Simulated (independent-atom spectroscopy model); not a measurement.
GdB₄Ir₄: ion backscattering

Material: GdB₄Ir₄, density 13.721 g/cm³ (from a DFT-relaxed cell). Simulated ion backscattering from a thin film (Rutherford cross sections with L'Ecuyer screening, mean atomic weights, no energy loss or resonances); ideal resolution, and atoms about as light as the ion give no peak.

Input settings:

```yaml
task: "rbs"
elements: ["Gd", "B", "Ir"]
counts: [1, 4, 4]
density: 13.721   # g/cm^3
ion: "H"
ion_energy: 0.3   # MeV
scattering_angle: 120   # deg
```

Conditions: 0.3 MeV ¹H ions, scattering angle 120°.

```csv
energy (keV),assignment,relative intensity,kinematic factor,cross section (b/sr)
226.6,B,0.44,0.7554,0.633
294.3,Gd,17.5,0.9810,100
295.3,Ir,100.0,0.9844,144
```

Q: How do the shares of the listed intensity compare with the atomic fractions?

A: Ir: 84.8 % of the intensity, 44.4 % of the atoms; Gd: 14.8 % of the intensity, 11.1 % of the atoms; B: 0.4 % of the intensity, 44.4 % of the atoms. The Rutherford cross section grows roughly as Z².
